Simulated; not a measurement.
# Property card for GaCo

GaCo:
```cif
data_CoGa
_chemical_formula_sum 'Ga1 Co1'
_space_group_name_H-M_alt 'Pm-3m'
_space_group_IT_number 221
_space_group_name_Hall '-P 4 2 3'
_cell_length_a 2.88153
_cell_length_b 2.88153
_cell_length_c 2.88153
_cell_angle_alpha 90.000
_cell_angle_beta 90.000
_cell_angle_gamma 90.000
loop_
_atom_site_label
_atom_site_type_symbol
_atom_site_symmetry_multiplicity
_atom_site_Wyckoff_symbol
_atom_site_fract_x
_atom_site_fract_y
_atom_site_fract_z
_atom_site_occupancy
Ga1 Ga 1 b 0.50000 0.50000 0.50000 1
Co1 Co 1 a 0.00000 0.00000 0.00000 1
```

Space group Pm-3m (No. 221), CsCl type; conventional cell a = b = c = 2.882 Å, α = β = γ = 90.00°.

Method: the unnamed program at the PBE level (PAW). Geometry: relaxed at this level of theory. Other levels are named where they apply.

**Cell and energy**

```yaml
volume_per_atom: 11.96 Å³
density: 8.93 g/cm³
Formation energy from the elements (no fitted shifts): -0.26 eV/atom
```

**Electronic structure**

```yaml
electronic_character: metallic (no gap)
Density of states at the Fermi level: 0.50 states/eV per atom (mean over ±0.08 eV)
```

**Magnetism**

```yaml
magnetic_order: non-magnetic (starting moments vanished)
```

The cell was relaxed with PBE under the symmetry of its start. The workflow began spin-polarised and lost its moments. The cell computed holds one magnetic atom, so no antiferromagnetic order was within reach. The references are the lowest solids computed at this level, not always the standard phases. Scalar-relativistic: spin–orbit coupling is off unless named, which matters more the heavier the elements.

Potentials: the earlier of the program's two PAW sets.
